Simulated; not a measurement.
# ZrBi, relaxed from a wurtzite start to space group P6_3/mmc (read at 0.02 Å)

The computed numbers are results of PBE, scalar-relativistic (no spin polarisation) in a plane-wave PAW code at 420 eV, Γ-centred 8×8×6 mesh, 0.05 eV Gaussian smearing; PAW files: the program's generated set soft_2.

```
Zr Bi
1.0
     5.11314    0.00000    0.00000
    -2.55657    4.42811    0.00000
     0.00000    0.00000    5.89369
Zr Bi
2 2
Direct
  0.66667 0.33333 0.06260
  0.33333 0.66667 0.56260
  0.66667 0.33333 0.56260
  0.33333 0.66667 0.06260
```

The start was a prototype's sites filled with these elements. The Crystallography Open Database lists the compound in space group Cmcm, so this is a trial structure.

The cell above was scaled in volume, and shape and atoms were relaxed at each volume within its symmetry. Energies are counted from the cell above.

| V (Å³/atom) | ΔE (meV/atom) | P (GPa) |
| --- | --- | --- |
| 31.53 | 20.7 | 3.8 |
| 32.03 | 10.7 | 2.6 |
| 32.69 | 2.6 | 1.3 |
| 33.36 | 0.0 | 0.0 |
| 34.03 | 2.3 | -1.1 |
| 34.69 | 9.1 | -2.1 |
| 35.70 | 26.5 | -3.4 |
| 36.70 | 51.5 | -4.5 |

What do the points give for the equilibrium volume, the bulk modulus and its pressure derivative (third-order Birch–Murnaghan)?

V0 = 33.36 Å³/atom, B0 = 59 GPa, B0′ = 4.5.

B0·V0 = 59.0 GPa × 33.36 Å³ = 12.28 eV/atom sets the scale: near the minimum ΔE ≈ ½ B0 V0 x², with x = V/V0 − 1, and a pressure of 0.6 GPa squeezes the volume by about 1 %. At the ends of the curve: x = −5.5 % predicts 18.7 meV/atom and the run gives 20.7; x = +10.0 % predicts 61.3 meV/atom and the run gives 51.5. Compression costs more and expansion less than the parabola says, since the crystal stiffens as it shrinks; B0′ measures that.

For elements this heavy, spin–orbit coupling would shift levels and gaps; it isn't included here. The run is a metal.

Wall times with 4 atoms in the input, where recorded: PBE fixed-volume relaxation (7 runs), 18 to 20 s each; PBE single point, 45 s. They ran on 2 threads of Arm Neoverse V2. Launch command: `dft run input.yaml --threads 2 --pin off --max-ram 2662MiB --backend cpu --events-out ev --progress --plain --runs-dir out`. The times give a sense of scale, and aren't a controlled comparison. The hosts were shared, and the program was a development build.
